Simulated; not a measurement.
ZrO2 in space group Pbca (No. 61; Zr on 8c, O on 8c, O on 8c), the unnamed program at the PBEsol level (PAW), all energies at zero smearing, with the estimated change up to a 700 eV cutoff added, with one set of potentials and settings (totals compare only within such a set). Cell of 24 atoms (8 Zr, 16 O): -42046.164 eV.

```json
[
 {"element": "Zr", "reference phase": "Cmmm, 3 atoms in the cell", "E (eV/atom)": "-4128.6684"},
 {"element": "O", "reference phase": "C2/m, 4 atoms in the cell, spin-polarised", "E (eV/atom)": "-558.3609"}
]
```

Formation energy per atom, worked out: (-42046.164 − 8×(-4128.6684) − 16×(-558.3609))/24 = -3.460 eV/atom (-334 kJ per mol of atoms), at 0 K, without zero-point energy or fitted corrections.

The first step of the workflow began from a Materials Project structure, measured or hypothetical; the Crystallography Open Database copy checked does not list it. It is not the phase usual at ambient conditions (space group No. 14). Symmetry was held in the PBEsol relaxation; whether a distortion lowers the energy is not shown. The run is not spin-polarised. The references are the lowest solids computed at this level, not always the standard phases (solids in place of the gases).

Potentials: the earlier of the program's two PAW sets. The files were generated under PBE; for other functionals the program regenerates the frozen cores, and for LDA and PBEsol the local potential too.
